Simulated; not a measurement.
# Two-dimensional Hf$_{2}$CF$_{2}$, first-principles data

Hf2CF2:
```yaml
crystal:
  lattice:
    - [3.19028, 0.00000, 0.00000]
    - [-1.59514, 2.76286, 0.00000]
    - [0.00000, 0.00000, 37.00000]
  atoms:
    - { symbol: F, position: [0.00000, 0.00000, 0.42706] }
    - { symbol: Hf, position: [0.66667, 0.33333, 0.46533] }
    - { symbol: C, position: [0.00000, 0.00000, 0.50000] }
    - { symbol: Hf, position: [0.33333, 0.66667, 0.53467] }
    - { symbol: F, position: [0.00000, 0.00000, 0.57294] }
```
The layer is periodic in x and y and isolated along z.

Method: PBE (plane waves, PAW). Lattice and atoms are relaxed at this level; other levels are named.

Structure:

* **In-plane lattice**: a = 3.190 Å
* **Distance between the outermost nuclei**: 5.40 Å

Electronic structure:

* **Electronic character**: metallic
* **Work function**: 3.97 eV
* **Gap with spin–orbit coupling**: none

Phonons:

* **Highest zone-centre frequency**: 18.90 THz
* **Dynamical stability at Γ**: no clearly imaginary mode

Space group P-3m1 (M2XT2 MXene (hcp sites)-type). The layer was typed in or built on a layer type; whether it exists free-standing was not checked. The PBE relaxation kept the symmetry of its start. No spin polarisation was allowed. As this level gives no gap, phonon frequencies hold no LO–TO term and depend on the k-mesh and smearing (Fermi–Dirac, 0.1 eV here). Scalar-relativistic: spin–orbit coupling is off unless named, which matters more the heavier the elements.

Potentials: the later of the program's two PAW sets.
